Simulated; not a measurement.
# ZrSe2 with carbon replacing Zr: do the settings matter for the field gradients?

This input was run with an electronic-structure code:

```yaml
crystal:
  lattice:
    - [7.6223050204, 0.0, 0.0]
    - [-3.8111525102, 6.601109783, 0.0]
    - [0.0, 0.0, 12.79981378]
  atoms:
    - { symbol: C, position: [0.0, 0.0, 0.0] }
    - { symbol: Zr, position: [0.0, 0.0, 0.5] }
    - { symbol: Zr, position: [0.0, 0.5, 0.0] }
    - { symbol: Zr, position: [0.0, 0.5, 0.5] }
    - { symbol: Zr, position: [0.5, 0.0, 0.0] }
    - { symbol: Zr, position: [0.5, 0.0, 0.5] }
    - { symbol: Zr, position: [0.5, 0.5, 0.0] }
    - { symbol: Zr, position: [0.5, 0.5, 0.5] }
    - { symbol: Se, position: [0.3333333333, 0.1666666667, 0.377941205] }
    - { symbol: Se, position: [0.3333333333, 0.1666666667, 0.877941205] }
    - { symbol: Se, position: [0.3333333333, 0.6666666667, 0.377941205] }
    - { symbol: Se, position: [0.3333333333, 0.6666666667, 0.877941205] }
    - { symbol: Se, position: [0.8333333333, 0.1666666667, 0.377941205] }
    - { symbol: Se, position: [0.8333333333, 0.1666666667, 0.877941205] }
    - { symbol: Se, position: [0.8333333333, 0.6666666667, 0.377941205] }
    - { symbol: Se, position: [0.8333333333, 0.6666666667, 0.877941205] }
    - { symbol: Se, position: [0.1666666667, 0.3333333333, 0.122058795] }
    - { symbol: Se, position: [0.1666666667, 0.3333333333, 0.622058795] }
    - { symbol: Se, position: [0.1666666667, 0.8333333333, 0.122058795] }
    - { symbol: Se, position: [0.1666666667, 0.8333333333, 0.622058795] }
    - { symbol: Se, position: [0.6666666667, 0.3333333333, 0.122058795] }
    - { symbol: Se, position: [0.6666666667, 0.3333333333, 0.622058795] }
    - { symbol: Se, position: [0.6666666667, 0.8333333333, 0.122058795] }
    - { symbol: Se, position: [0.6666666667, 0.8333333333, 0.622058795] }
kpoints:
  mp_grid: { grid: [3, 3, 2] }
scf:
  occupations: { method: fermi_dirac, width: 0.01 }
  max_iter: 75
hamiltonian:
  xc: pbe
  pseudopotentials: { kind: paw }
  hubbard: { sites: [{ species: Zr, l: d, u_eff: -5.0 }] }
output:
  forces: true
  stress: true
  populations: true
  efg: { quadrupole_moments_barn: { Zr: -0.176 }, contact_densities: true }
```

It converged. Of its output the block on the nuclei alone is shown, without the SCF iterations, energies, forces and stress (one atom of each set):

```
--- PAW observables at the nuclei: V_zz in 10²¹ V/m², potentials from the cell's mean, atoms counted from 1 ---
  atom   1  C  V_zz =    -1.032387   η = 0.0000   by run symmetry: allowed
            electrostatic potential = -412.661001 V   contact ρ = 880.728309 e/Å³
  atom   2  Zr V_zz =    -2.905786   η = 0.0000   by run symmetry: allowed   C_q = +12.3660 MHz
            electrostatic potential = -5920.659871 V   contact ρ = 490512.314141 e/Å³
  atom   3  Zr V_zz =    -2.319775   η = 0.9737   by run symmetry: allowed   C_q = +9.8722 MHz
            electrostatic potential = -5921.172052 V   contact ρ = 490514.094919 e/Å³
  atom   4  Zr V_zz =    -2.833650   η = 0.0112   by run symmetry: allowed   C_q = +12.0591 MHz
            electrostatic potential = -5920.653929 V   contact ρ = 490512.351725 e/Å³
  atom   9  Se V_zz =    +1.641386   η = 0.0471   by run symmetry: allowed
            electrostatic potential = -4709.349750 V   contact ρ = 262882.828752 e/Å³
  atom  10  Se V_zz =   +23.279117   η = 0.2144   by run symmetry: allowed
            electrostatic potential = -4709.532532 V   contact ρ = 262889.938456 e/Å³
  atom  11  Se V_zz =    +1.576133   η = 0.0000   by run symmetry: allowed
            electrostatic potential = -4709.343995 V   contact ρ = 262882.757033 e/Å³
  atom  12  Se V_zz =    -2.733677   η = 0.0000   by run symmetry: allowed
            electrostatic potential = -4709.528176 V   contact ρ = 262883.565985 e/Å³
```

Question: Can these gradients be trusted, and how do they compare with a run on standard settings?

Answer: No. Against the standard input the change is `hamiltonian.hubbard`: not typed → {sites: [{species: Zr, l: d, u_eff: -5.0}]}; `scf.max_iter`: not typed → 75. A site carries the number of its first atom; V_zz in 10²¹ V/m².

```json
{"site": "C", "V_zz standard": "-0.91", "η standard": "0.00", "V_zz here": "-1.03", "η here": "0.00"}
{"site": "Zr2", "V_zz standard": "-1.96", "η standard": "0.00", "V_zz here": "-2.91", "η here": "0.00"}
{"site": "Zr3", "V_zz standard": "2.13", "η standard": "0.81", "V_zz here": "-2.32", "η here": "0.97"}
{"site": "Zr4", "V_zz standard": "-1.88", "η standard": "0.02", "V_zz here": "-2.83", "η here": "0.01"}
{"site": "Se9", "V_zz standard": "1.28", "η standard": "0.07", "V_zz here": "1.64", "η here": "0.05"}
{"site": "Se10", "V_zz standard": "23.9", "η standard": "0.23", "V_zz here": "23.3", "η here": "0.21"}
{"site": "Se11", "V_zz standard": "1.35", "η standard": "0.00", "V_zz here": "1.58", "η here": "0.00"}
{"site": "Se12", "V_zz standard": "-3.21", "η standard": "0.00", "V_zz here": "-2.73", "η here": "0.00"}
```

The largest change of V_zz along a kept axis is on Zr4, from -1.88 to -2.83. In per cent, |V_zz| changes by -15 to -3 on Se (all sites that start above 2, bar those whose gradient vanishes or changes sign or whose main axis turns by over 40°). On Zr3 the largest principal value lies along another axis in the second run, so the two V_zz can't be compared directly. SCF iterations: 12 and 23. The changed input holds a negative U, so its numbers aren't properties of the crystal.

On the reference run: The run isn't spin-polarised, and a state with spin may lie lower. The defect repeats with the cell of 24 atoms, so it feels its images: sites between two images don't show the values beside a lone defect, and zeros or small values of η there can come from the images' arrangement. Se and Zr carry a gradient in the pure host already, so the values there aren't the defect's effect alone. The defect cell has no gap above 0.1 eV on its mesh, so the values can hang on the smearing and the k-mesh. Without spin–orbit coupling (the program notes it for Zr) the gradients can shift by some per cent, and by up to a factor of two, as the program warns. The neighbours have not yet relaxed around the defect (largest force 0.56 eV/Å), so a real crystal will differ.

Cost: of two timed runs behind this (inputs of 24 atoms), the shorter needed 76 s of wall time and the longer 2.2 min, on one thread of Arm Neoverse V2. Launch command: `dft run input.yaml --threads 1 --pin off --max-ram 3072MiB --backend cpu --events-out ev --progress --plain --runs-dir out`. The machines were shared, and the program was a development build.
